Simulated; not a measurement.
# NiPt3O6: what symmetry allows forces and stress to be

```
CELL_PARAMETERS angstrom
3.24551 -4.94877 0.00000
3.24551 4.94877 0.00000
0.00000 0.00000 3.14952
ATOMIC_POSITIONS crystal
Ni 0.00000 0.00000 0.97683
Pt 0.50000 0.50000 0.00484
Pt 0.00000 0.50000 0.53138
Pt 0.50000 0.00000 0.53138
O 0.84933 0.15067 0.49503
O 0.15067 0.84933 0.49503
O 0.83866 0.58102 0.99138
O 0.16134 0.41898 0.99138
O 0.41898 0.16134 0.99138
O 0.58102 0.83866 0.99138
```

Theory: DFT PBE, scalar-relativistic, plane waves, PAW.

Settings: cutoff 420 eV, Γ-centred mesh 6×6×12 on the computed 10-atom cell, Gaussian smearing of 0.10 eV; collinear spin from starting moments 1.65 0 0 0 0.13 0.13 0 0 0 0 μB.

This distorted cell has space group Cmm2, with 4 operations that respect the starting moments. Operations that also reverse all spins aren't counted, and can restrict forces and stress further.

Task: Without a calculation: in which directions can each atom feel a force?

Result: A force must be left unchanged by every operation that keeps its atom in place, so it lies in the space that those operations leave fixed. Atoms that the group maps onto each other feel forces of one size.
```
atom site symmetry operations at the site equivalent to atom allowed force (Cartesian)
 Ni1            mm2                       4                   1                   along (0.00, 0.00, 1.00)
 Pt2            mm2                       4                   2                   along (0.00, 0.00, 1.00)
 Pt3            ..2                       2                   3                   along (0.00, 0.00, 1.00)
 Pt4            ..2                       2                   3                   along (0.00, 0.00, 1.00)
  O5            m..                       2                   5  in the plane normal to (1.00, 0.00, 0.00)
  O6            m..                       2                   5  in the plane normal to (1.00, 0.00, 0.00)
  O7              1                       1                   7                              any direction
  O8              1                       1                   7                              any direction
  O9              1                       1                   7                              any direction
 O10              1                       1                   7                              any direction
```

That leaves 8 independent force components of 30, tied by 1 condition that the forces sum to zero, so 7 remain. A relaxation in this cell that keeps the symmetry moves the atoms in these directions alone.

Task: And the stress tensor?

Result: It must be invariant under the point group, which leaves 3 independent components: yz, xz, xy vanish.

Task: Do the computed values obey this?

Result: Yes. Forces (eV/Å):
```
Ni1  0.000  0.000  0.172
Pt2  0.000  0.000 -1.453
Pt3  0.000  0.000 -5.060
Pt4  0.000  0.000 -5.060
O5   0.000 -2.869  0.456
O6   0.000  2.869  0.456
O7   1.275 -0.302  2.622
O8  -1.275  0.302  2.622
O9  -1.275 -0.302  2.622
O10  1.275  0.302  2.622
```

Stress (GPa, compression positive, xx yy zz yz xz xy): 65.07 38.97 24.18 0.00 0.00 0.00. The program imposes the same operations on density, forces and stress, so this confirms the analysis and is no independent test of the calculation.

Spin-orbit coupling is left out, which matters for the bands of heavy elements. The cell holds one magnetic atom, so it can only be ferromagnetic; an antiferromagnetic order may lie lower.

Cost: 1 run of about 2.5 core-minutes, on Intel Xeon Platinum 8375C (Ice Lake) (shared hosts).